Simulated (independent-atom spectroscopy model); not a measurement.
Nb₄FeC₂S₄: ion backscattering

Material: Nb₄FeC₂S₄, density 5.872 g/cm³ (from a DFT-relaxed cell). Calculated for a thin film: kinematic factor at the mean atomic weight, Rutherford cross section in the laboratory frame with L'Ecuyer screening, area = atoms × cross section. Energy loss, isotope splitting and nuclear resonances are left out, resolution is ideal, and atoms about as light as the ion give no peak.

Input settings:

```yaml
task: "rbs"
elements: ["Nb", "Fe", "C", "S"]
counts: [4, 1, 2, 4]
density: 5.872   # g/cm^3
ion: "He"
ion_energy: 2.0   # MeV
scattering_angle: 150   # deg
```

Conditions: 2 MeV ⁴He ions, scattering angle 150°.

| energy (keV) | assignment | relative intensity | kinematic factor | cross section (b/sr) |
| --- | --- | --- | --- | --- |
| 547 | C | 0.88 | 0.2736 | 0.0436 |
| 1252 | S | 14.9 | 0.6259 | 0.370 |
| 1530 | Fe | 10.0 | 0.7649 | 0.993 |
| 1703 | Nb | 100.0 | 0.8514 | 2.48 |

Question: How do the shares of the listed intensity compare with the atomic fractions?

Answer: Nb: 79.5 % of the intensity, 36.4 % of the atoms; S: 11.9 % of the intensity, 36.4 % of the atoms; Fe: 8.0 % of the intensity, 9.1 % of the atoms; C: 0.7 % of the intensity, 18.2 % of the atoms. The Rutherford cross section grows roughly as Z².
